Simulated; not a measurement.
A starting guess for Gd:

```xyz
2
Lattice="3.6400 0.0000 0.0000 -1.8200 3.1523 0.0000 0.0000 0.0000 5.7803" Properties=species:S:1:pos:R:3 pbc="T T T"
Gd     0.0000     2.1016     4.3352
Gd     1.8200     1.0508     1.4451
```
Starting moments (μB, in the order of the atoms Gd Gd): 7.0 7.0.

Question: What pressure does r²SCAN (plane waves, PAW) find here?

Answer: 0.9 GPa.

Question: Cell and atoms are relaxed under the start's symmetry. What changes?

Answer: The volume grows by 2.2 % and the energy changes by -4 meV/atom; space group P6_3/mmc. Structure at the end of this first relaxation, on a coarse k-mesh:
```xyz
2
Lattice="3.6393 0.0000 0.0000 -1.8197 3.1517 0.0000 0.0000 0.0000 5.9115" Properties=species:S:1:pos:R:3 pbc="T T T"
Gd     0.0000     2.1012     4.4336
Gd     1.8197     1.0506     1.4779
```

The r²SCAN relaxation kept the symmetry of its start. The runs shown start from the moments given; the last run of the workflow is ferromagnetic, chosen from 4 collinear starts compared on coarse meshes (ties went to the first, and starts can fall back to one state), not a proven ground state. Textbook magnetic order: ferromagnetic. The 4f shell is in the valence, and the state reached may lie above the lowest one. No Hubbard U is applied. Spin–orbit coupling is left out wherever it is not named.

Potentials: the earlier of the program's two PAW sets. The files were generated under PBE; for other functionals the program regenerates the frozen cores, and for LDA and PBEsol the local potential too.
